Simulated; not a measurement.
**PdF4 and its competing phases**

Level of theory: DFT PBE, scalar-relativistic, plane waves, PAW. All cells share a 420 eV cutoff and Γ-centred k meshes spaced at most about 0.3 Å⁻¹ (about 0.25 or finer for metals, 2π included). No spin polarisation.

The zero of energy is the elements' standard structures at the same level (F₂ as a molecule); no fitted shifts are applied.

These are static total energies at zero pressure.

The competitors are the elements and 3 reference phases of this chemical system (from databases or known types: PdF2, PdF3, PdF4), relaxed at the same level; other known phases may be missing.

The candidate was reached from: Hg4Pt type (Im-3m).

```
CELL_PARAMETERS angstrom
-2.44056 2.44056 2.44056
2.44056 -2.44056 2.44056
2.44056 2.44056 -2.44056
ATOMIC_POSITIONS crystal
Pd 0.00000 0.00000 0.00000
F 0.00000 0.00000 0.50000
F 0.50000 0.00000 0.00000
F 0.00000 0.50000 0.00000
F 0.50000 0.50000 0.50000
```

Task: Is it stable, and against what?

Result: Not the lowest form: another structure of the same formula lies lower. Its formation energy is -0.712 eV/atom. The lowest competing phase at this composition is this:

```json
{"phase": "PdF4", "space group": "Fdd2 (No. 43)", "source": "Materials Project", "share of atoms": "1.0000", "ΔE_f (eV/atom)": "-1.184"}
```

The candidate lies 0.47 eV/atom above this phase. The candidate matches no cell in the subsets of the Crystallography Open Database and the Materials Project at hand. The margin is far too high for a likely synthesis.
